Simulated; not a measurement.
Relaxed-ion elastic tensor of Hf (bcc (W type), space group No. 229) in GPa (Voigt order), DFT-PBE+D3(BJ) with PAW potentials; density 13.77 g/cm³, 21.52 Å³ per atom.

```
77.3   118   118   0.0   0.0   0.0
 118  77.3   118   0.0   0.0   0.0
 118   118  77.3   0.0   0.0   0.0
 0.0   0.0   0.0  55.7   0.0   0.0
 0.0   0.0   0.0   0.0  55.7   0.0
 0.0   0.0   0.0   0.0   0.0  55.7
```

Is the crystal mechanically stable?

No: the smallest eigenvalue of C is -40.7 GPa.

Space group Im-3m (bcc (W type)). This is a known high-temperature phase of the composition, computed here at zero pressure and temperature. The PBE+D3(BJ) relaxation kept the symmetry of its start. At this level the phase is mechanically unstable. The run is not spin-polarised. The pairwise dispersion correction was not fitted to metals. As this level gives no gap, shear constants depend on the k-mesh and smearing (Fermi–Dirac, 0.1 eV here). On the denser mesh and wider smearing of the elastic run this cell carries a stress of 0.3 GPa. Spin–orbit coupling is left out wherever it is not named.

Potentials: the later of the program's two PAW sets.
